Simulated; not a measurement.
YN (rock salt, space group No. 225) under volume change, DFT-PBE with PAW potentials, scaled uniformly.

| V (Å³/atom) | E − E(relaxed) (meV/atom) | P (GPa) | gap on the k-mesh (eV) |
|---|---|---|---|
| 13.432 | 70.0 | 18.34 | 0.03 |
| 13.875 | 29.4 | 11.24 | 0.10 |
| 14.317 | 6.9 | 5.18 | 0.16 |
| 14.760 | 0.0 | 0.00 | 0.21 |
| 15.203 | 6.2 | -4.43 | 0.26 |
| 15.646 | 23.8 | -8.21 | 0.30 |
| 16.089 | 51.1 | -11.44 | 0.34 |

### Question
What does a third-order Birch–Murnaghan fit give for V₀, B₀ and B′?

### Answer
V₀ = 14.76 Å³/atom, B₀ = 159 GPa, B′ = 4.2.

Space group Fm-3m (rock salt). The run is not spin-polarised. Scalar-relativistic: spin–orbit coupling is off unless named, which matters more the heavier the elements.

Potentials: the later of the program's two PAW sets.
